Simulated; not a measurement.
The computed numbers are results of PBE, scalar-relativistic (no spin polarisation) in a plane-wave PAW code at 600 eV, Γ-centred 10×10×10 mesh, 0.05 eV Gaussian smearing; PAW files: the program's generated set soft_2.

A crystal of composition XGe3, relaxed at this level of theory, gives this pattern between 10° and 80°.

Cu Kα1 powder pattern (kinematic, no thermal factors).
```csv
2θ (°),relative intensity
19.19,9
20.73,30
26.06,9
32.57,100
34.50,9
37.19,35
38.95,15
42.18,5
42.95,10
47.47,4
51.63,6
53.00,3
53.61,12
54.95,23
57.47,2
58.09,2
60.55,2
64.15,29
65.33,2
66.52,3
66.54,13
68.22,12
71.02,2
72.75,1
74.38,2
74.43,1
77.64,2
79.25,4
```

**Question.** Which lattice and cell does the pattern come from?

**Answer.** Tetragonal, space group I4/mmm (No. 139), a = 4.831 Å, b = 4.831 Å, c = 9.242 Å, α = 90.00°, β = 90.00°, γ = 90.00°. The line positions fix the lattice at most, not the space group, and lines under 1 % of the strongest aren't listed; this is the group of the computed cell.

A compound XGe3 has these computed properties.

```json
{"Band gap": "zero (metallic)", "Density of states at the Fermi level": "0.52 states/(eV·atom)", "Bader charges": "X 1.06; Ge -0.23, -0.42 e", "Formation energy from the elements (0 K, uncorrected)": "0.16 eV/atom (unstable against the elements)", "Bulk modulus (Birch–Murnaghan)": "40 GPa", "Pressure derivative B0′": "4.3"}
```

Sites: X on 2a, Ge on 2b, Ge on 4d.

**Question.** Which element is X?
A. Fr
B. Ac
C. Th
D. Ra

**Answer.** D. X is Ra, so the compound is RaGe3.

The start was a prototype's sites filled with these elements, not a measured cell.

Spin–orbit coupling, which matters for such heavy elements, is left out. A displaced or strained copy of the relaxed cell lay 1.1 meV/atom lower, so the structure isn't a true minimum at this level, unless the mesh, which matters in a metal, makes it so.

Wall times with 4 atoms in the input, where recorded: PBE fixed-volume relaxation (7 runs), 43 to 59 s each; PBE single point (2 runs), 41 s to 1.7 min each. They ran on 2 threads of Arm Neoverse V1. Launch command: `dft run input.yaml --threads 2 --pin off --max-ram 3072MiB --backend cpu --events-out ev --progress --plain --runs-dir out`. This isn't a like-for-like benchmark. The hosts were shared with other jobs. The program was a development build.
